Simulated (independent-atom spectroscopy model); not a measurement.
Data sheet for NiBi₃ from an independent-atom model

Density 10.501 g/cm³ (from a DFT-relaxed cell); formula mass 686 g/mol; mass fractions Ni 8.6 %, Bi 91.4 %.

**Neutron scattering length density.** Calculated from tabulated bound coherent scattering lengths (real part) and cross sections, with absorption scaled as 1/v; nuclear scattering only.

Wavelength 2.5 Å.

- Scattering length density: 3.31 × 10⁻⁶ Å⁻²
- Critical q: 0.0129 Å⁻¹
- Absorption coefficient: 0.0589 cm⁻¹
- Incoherent coefficient: 0.0482 cm⁻¹
- N × coherent cross section (no crystal structure): 0.376 cm⁻¹
- 1/e length, absorption and incoherent: 93.4 mm
- X-ray scattering length density at Cu Kα (rₑNΣf₁, Henke): 68.3 × 10⁻⁶ Å⁻²

**Ion backscattering.** Simulated ion backscattering from a thin film (Rutherford cross sections with L'Ecuyer screening, mean atomic weights, no energy loss or resonances); ideal resolution, and atoms about as light as the ion give no peak.

Conditions: 2 MeV ⁷Li ions, scattering angle 150°.

```
energy (keV)  assignment  relative intensity  kinematic factor  cross section (b/sr)
        1277          Ni                 3.8            0.6387                  2.54
        1764          Bi               100.0            0.8822                  22.4
```
